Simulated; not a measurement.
An input:

Input:
```yaml
crystal:
  lattice:
    - [0.0, 2.1022238882, 2.1022238882]
    - [2.1022238882, 0.0, 2.1022238882]
    - [2.1022238882, 2.1022238882, 0.0]
  atoms:
    - { symbol: Mg, position: [0.0, 0.0, 0.0] }
    - { symbol: O, position: [0.5, 0.5, 0.5] }
kpoints:
  mp_grid: { grid: [11, 11, 11] }
hamiltonian:
  xc: r2scan
  pseudopotentials: { kind: paw }
scf:
  occupations: { method: gaussian, width: 0.01 }
relax:
  f_tol: 0.002
  max_steps: 60
  cell: { stress_tol: 0.03 }
output: { eigenvalues: true }
```

Task: How many symmetry operations and irreducible k-points will the run report?

Result: 48 operations, 56 of 1331 k-points.

Task: With a cutoff of 500 eV, how many plane waves at Γ?

Result: 459.

It took around 3 core-seconds (rough) on shared server cores.

Space group Fm-3m (rock salt). Symmetry was held in the r²SCAN relaxation.

Potentials: the later of the program's two PAW sets.

The program is a plane-wave DFT code.
